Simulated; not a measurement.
LaSbRh, a known structure type with other elements, at an estimated volume

```yaml
crystal:
  lattice:
    - [7.41925, 0.00000, 0.00000]
    - [0.00000, 4.62329, 0.00000]
    - [0.00000, 0.00000, 7.87408]
  atoms:
    - { symbol: La, position: [0.01170, 0.25000, 0.70020] }
    - { symbol: La, position: [0.48830, 0.75000, 0.20020] }
    - { symbol: La, position: [0.51170, 0.25000, 0.79980] }
    - { symbol: La, position: [0.98830, 0.75000, 0.29980] }
    - { symbol: Rh, position: [0.30320, 0.25000, 0.41710] }
    - { symbol: Rh, position: [0.19680, 0.75000, 0.91710] }
    - { symbol: Rh, position: [0.80320, 0.25000, 0.08290] }
    - { symbol: Rh, position: [0.69680, 0.75000, 0.58290] }
    - { symbol: Sb, position: [0.18920, 0.25000, 0.08970] }
    - { symbol: Sb, position: [0.31080, 0.75000, 0.58970] }
    - { symbol: Sb, position: [0.68920, 0.25000, 0.41030] }
    - { symbol: Sb, position: [0.81080, 0.75000, 0.91030] }
```

The numbers come from plane-wave PAW DFT: PBE, spin-orbit coupling, 420 eV, 4×5×3 Γ-centred k points, fermi-dirac occupations (width 0.1 eV). Nothing was relaxed.

The state carries no moments; the state need not be the lowest.

Question: Which atom feels the largest force, and which way?

Answer: The largest is on La3 (and as large on other atoms): 0.18 eV/Å, components (0.09, 0.00, 0.16). It makes 15° with the line to a nearest neighbour, Rh7 at 3.11 Å, pointing towards it.

Question: Metal or insulator?

Answer: It is a metal, with about 9 states/eV a cell as the mean within 0.25 eV of the Fermi level, mostly Rh d (37 %), Sb p (25 %) and La d (25 %).

Question: What does the stress say?

Answer: The pressure is 5.7 GPa (compression positive), so with the atoms held at these fractions the cell would first expand. The principal stresses 5.2, 5.4, 6.4 GPa differ, so its shape would change too.

Question: Which element gives electrons and which takes them?

Answer: Bader charges in e: La +1.36, Sb -0.41, Rh -0.94. In the mean La gives up most and Rh takes most.

Question: What is the formation energy?

Answer: -0.96 eV an atom against the elements' usual phases (free molecules for gases, crystals otherwise, with no correction for O₂ or N₂), so it is bound against them; other compounds may still compete. Relaxing would lower it.

Origin: a known structure type with other elements, at an estimated volume, so it need not be a known compound. Caveats: f levels without a U or exact exchange are poorly placed.

The run behind this (12 atoms in its input) took 2.8 min (wall time) on 4 threads (processor not recorded). The program was a development build.
